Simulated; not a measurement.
A sheet of Ge₂H (H-ended (001) 2×1 sheet of 4 planes, P2/m in the vacuum cell, 12 atoms) under equal strain ε along x and y, atoms relaxed, PBE (plane waves, PAW). Strained cells keep size and symmetry, so buckling is not allowed; words on stability below refer to the unstrained layer.

```tsv
ε (%)	tension xx (N/m)	gap on the k-mesh (eV)
-4	-3.59	1.01
-2	-1.65	1.08
0	0.01	1.10
2	1.39	1.07
4	?	?
```

### Question
Fit the shown tensions and predict the withheld one.

### Answer
A parabola gives σ = 0.01 + 76.0ε + (-350)ε² N/m, whose slope estimates C11 + C12. At ε = 0.04 that is 2.49 N/m. The run itself gave 2.55 N/m.

### Question
Do the same for the gap, with a straight line.

### Answer
E_g = 1.07 + (1.00)ε eV gives 1.11 eV. The run gave 1.00 eV, so a line does not hold over the range.

The layer was typed in or built on a layer type; whether it exists free-standing was not checked. The cell was relaxed with PBE under the symmetry of its start; its stability against distortions is not shown here. Scalar-relativistic: spin–orbit coupling is off unless named, which matters more the heavier the elements.

Potentials: the later of the program's two PAW sets.
